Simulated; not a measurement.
The relaxed structure here is a generated cell of GeRh3: the first start was made by placing the elements on the sites of a structure type, and the end was not matched to a known phase here, so it may be hypothetical.

A relaxed structure of GeRh₃. Calculation: r2SCAN (plane waves to 500 eV, PAW, scalar-relativistic).

```xyz
8
Lattice="4.4170 0.0000 0.0000 0.0000 5.4616 0.0000 0.0000 0.0000 4.5864" Properties=species:S:1:pos:R:3 pbc="T T T"
Ge     0.0000     0.0000     1.4451
Ge     2.2085     2.7308     3.1413
Rh     2.2085     0.0000     3.1315
Rh     0.0000     2.7308     1.4549
Rh     0.0000     1.3468     3.7470
Rh     2.2085     4.0776     0.8393
Rh     2.2085     1.3840     0.8393
Rh     0.0000     4.1149     3.7470
```

### Question
Determine the symmetry and give the standard cell with its independent sites.

### Answer
Space group Pmmn, origin choice 1 (No. 59); a = 4.4170 Å, b = 5.4616 Å, c = 4.5864 Å, α = β = γ = 90.00°

```csv
atom,site,symmetry,x,y,z
Ge,2a,mm2,0.0000,0.0000,0.3151
Rh,2b,mm2,0.0000,0.5000,0.3172
Rh,4e,m..,0.5000,0.2534,0.1830
```

This is the AFLOW prototype A3B_oP8_59_bf_a (D0_a, as in TiCu3).

### Question
Give the shortest distances between elements (the closest pairs, up to four, under 3.6 Å).

### Answer
Ge–Rh 2.65 Å; Rh–Rh 2.66 Å.

| Item | Result |
|---|---|
| Volume per atom | 13.83 Å³ |
| Band gap | zero (metallic) |
| Density of states at the Fermi level | about 0.90 states/eV/atom (0.05 eV Fermi–Dirac broadening, 11×9×10 k-mesh) |

No spin polarisation in the result.

The run could not lower the symmetry of its start; a shaken copy of this end point relaxes with r2SCAN to Cmcm (No. 63), 0.04 eV/atom lower.
